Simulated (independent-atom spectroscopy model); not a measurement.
Calculated for a thin film: kinematic factor at the mean atomic weight, Rutherford cross section in the laboratory frame with L'Ecuyer screening, area = atoms × cross section. Energy loss, isotope splitting and nuclear resonances are left out, resolution is ideal, and atoms about as light as the ion give no peak. Conditions: 1 MeV ⁴He ions, scattering angle 170°.

Question: Which composition gives this spectrum?

```
energy (keV)  relative intensity
         362                 4.2
         830                12.7
         892                29.9
         917               100.0
```

In this model the signal per atom, relative to the largest, is 0.0106 for the peak at 362, 0.254 for the peak at 830, 0.598 for the peak at 892, 1.00 for the peak at 917.

A. RbLaW₂O₈
B. Rb₂LaW₂O₈
C. Rb₂La₃W₄O₉
D. Rb₂La₂WO₈

Answer: A. Assignments: 362 O, 830 Rb, 892 La, 917 W. Intensity over signal per atom gives O 4.2/0.0106 ≈ 400, Rb 12.7/0.254 ≈ 50, La 29.9/0.598 ≈ 50, W 100.0/1.00 ≈ 100, in the ratio 8 : 1 : 1 : 2.
